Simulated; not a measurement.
### Question
KMgH3 (cubic perovskite, space group No. 221) is relaxed with the unnamed program at the PBE level (PAW). What lattice parameters of the conventional cell result?

### Answer
a = 4.024 Å.

### Question
Is it a metal or does it have a gap at this level?

### Answer
A gap of 2.45 eV, indirect.

Space group Pm-3m (cubic perovskite). The workflow started from an entry of the Crystallography Open Database (COD). Its standing as an ambient phase is unchecked. The cell was relaxed with PBE under the symmetry of its start; its stability against distortions is not shown here.

Potentials: the later of the program's two PAW sets.
